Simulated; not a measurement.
The calculation used DFT PBE, scalar-relativistic, plane waves, PAW. Plane waves to 420 eV, a 12×12×1 mesh through Γ for the 12-atom cell and 0.02 eV Gaussian smearing; no spin polarisation.

Formation energies are uncorrected and count from the elements' standard states at the same level.

Task: Propose a candidate for a hexagonal semiconductor that holds S and 2 more elements, with a gap near 1.3 eV, a formation energy near −0.85 eV/atom and about 22 Å³ per atom, in a cell of 12 atoms. Its symmetry should be P-6m2 (No. 187).

Result: MoW3S8, space group P-6m2 (No. 187). Mo is surrounded by 6 S at 2.41 Å; W on a site of symmetry 3m is surrounded by 6 S at 2.42 Å; W on a site of symmetry -6m2 is surrounded by 6 S at 2.42 Å; S on its first site is surrounded by 3 W at 2.42 Å; 3 more sites not described.

```cif
data_structure
_symmetry_space_group_name_H-M 'P 1'
_symmetry_Int_Tables_number 1
_cell_length_a 3.1870
_cell_length_b 3.1870
_cell_length_c 30.2852
_cell_angle_alpha 90.000
_cell_angle_beta 90.000
_cell_angle_gamma 120.000
_cell_volume 266.40
loop_
_atom_site_label
_atom_site_type_symbol
_atom_site_fract_x
_atom_site_fract_y
_atom_site_fract_z
_atom_site_occupancy
Mo1 Mo 0.00000 0.00000 0.00000 1
W1 W 0.00000 0.00000 0.75053 1
W2 W 0.00000 0.00000 0.24947 1
W3 W 0.00000 0.00000 0.50000 1
S1 S 0.33333 0.66667 0.80241 1
S2 S 0.33333 0.66667 0.30136 1
S3 S 0.66667 0.33333 0.94843 1
S4 S 0.66667 0.33333 0.44811 1
S5 S 0.66667 0.33333 0.05157 1
S6 S 0.66667 0.33333 0.55189 1
S7 S 0.33333 0.66667 0.69864 1
S8 S 0.33333 0.66667 0.19759 1
```

The volume per atom is 22.2 Å³. The density is 5.6 g/cm³. The formation energy is −0.847 eV/atom and the gap on the 12×12×1 mesh of the 12-atom cell is 1.30 eV.

The cell was found from a structure generator's guess, not taken from experiment. The answer needn't be unique; the calculation gave this one.

No dispersion correction is applied, so the spacing and binding between layers, chains or molecules are poorly described. These runs have no spin–orbit coupling, which can matter for W. Kohn–Sham gaps at this level usually fall short of measured ones. The reference form of S is held partly by dispersion forces, which this level lacks. Symmetry constrained the relaxation, so the result can be a saddle point.

Wall-clock times with 12 atoms in the input, where recorded: PBE single point, 11 s; PBE cell relaxation (2 runs), 59 to 91 s each. They ran on 4 threads of Intel Xeon at 2.7 GHz. Launch command: `dft run input.yaml --threads 4 --pin off --max-ram 8192MiB --backend cpu --events-out ev --progress --plain --runs-dir out`. Each time covers all that its run computed. The hosts were shared with other jobs. The program was a development build.
